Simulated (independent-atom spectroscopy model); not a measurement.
Simulated ion backscattering from a thin film (Rutherford cross sections with L'Ecuyer screening, mean atomic weights, no energy loss or resonances); ideal resolution, and atoms about as light as the ion give no peak. Conditions: 3 MeV ⁷Li ions, scattering angle 170°.

Q: Which composition gives this spectrum?

| energy (keV) | relative intensity |
| --- | --- |
| 1486 | 10.0 |
| 2009 | 100.0 |

In this model the signal per atom, relative to the largest, is 0.400 for the peak at 1486, 1.00 for the peak at 2009.

A. Ca₅Ga₃
B. CaGa
C. Ca₃Ga₅
D. CaGa₄

A: D. Assignments: 1486 Ca, 2009 Ga. Intensity over signal per atom gives Ca 10.0/0.400 ≈ 25, Ga 100.0/1.00 ≈ 100, in the ratio 1 : 4.
